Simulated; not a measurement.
TiN (rock salt, Fm-3m) at seven volumes, the unnamed program at the r²SCAN level (PAW), scaled uniformly. One row is withheld.

| V (Å³/atom) | P (GPa) |
|---|---|
| 8.624 | 33.97 |
| 8.908 | 20.82 |
| 9.192 | 9.59 |
| 9.477 | -0.01 |
| 9.761 | ? |
| 10.045 | -15.25 |
| 10.330 | -21.26 |

Fit the shown pressures and predict the withheld one.

P = (3/2)B₀(x^(7/2) − x^(5/2))[1 + (3/4)(B′ − 4)(x − 1)] with x = (V₀/V)^(2/3). Least squares on the six rows gives V₀ = 9.476 Å³/atom, B₀ = 295 GPa, B′ = 4.21. At V = 9.761, x = 0.9804 and P = -8.21 GPa. The run itself gave -8.22 GPa.

The r²SCAN relaxation kept the symmetry of its start. No spin polarisation was allowed.

Potentials: the later of the program's two PAW sets.
